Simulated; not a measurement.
# Field gradients along an isostructural series (Pnma)

Level of theory: DFT, r2SCAN, plane waves and PAW, scalar-relativistic, 500 eV cutoff. The cells come from the COD and the Materials Project (computed, not necessarily observed phases), with the atoms as given or relaxed (PBE, cell held). Forces reach 0.2 eV/Å in them. Spin–orbit coupling is left out, which moves gradients at and beside heavy atoms (Ta) by some per cent and at some sites by far more. All compounds take space group Pnma with the same Wyckoff sites and nearly the same cell shape, and differ in the element M (V, Ta, Nb). Sites are named by their Wyckoff letter. V_zz in 10²¹ V/m².

| M | compound | source | cell edges (Å) | first shell of S on d | S on d: V_zz (η) | Rb on d: V_zz (η) | Rb on c: V_zz (η) |
| --- | --- | --- | --- | --- | --- | --- | --- |
| V | Rb3VS4 | COD, relaxed | 9.396, 10.889, 9.364 | 1 V at 2.15 Å | ? | ? | ? |
| Ta | Rb3TaS4 | MP | 9.648, 11.128, 9.740 | 1 Ta at 2.27 Å | -0.74 (0.39) | 3.23 (0.52) | 3.82 (0.69) |
| Nb | Rb3NbS4 | MP, relaxed | 9.653, 11.134, 9.778 | 1 Nb at 2.28 Å | -0.44 (0.76) | 3.19 (0.51) | 3.65 (0.74) |

Q: Estimate the values withheld for Rb3VS4.

A: S on d: 1.30 (0.10); Rb on d: 3.07 (0.49); Rb on c: 4.65 (0.45).

Timing: 3 timed runs behind this (inputs of 32 atoms) took 5.2 to 5.3 min of wall time each, on one thread of Arm Neoverse V1. Launch command: `dft run input.yaml --threads 1 --pin off --max-ram 3072MiB --backend cpu --events-out ev --progress --plain --runs-dir out`. The hosts were shared, and the program was a development build.
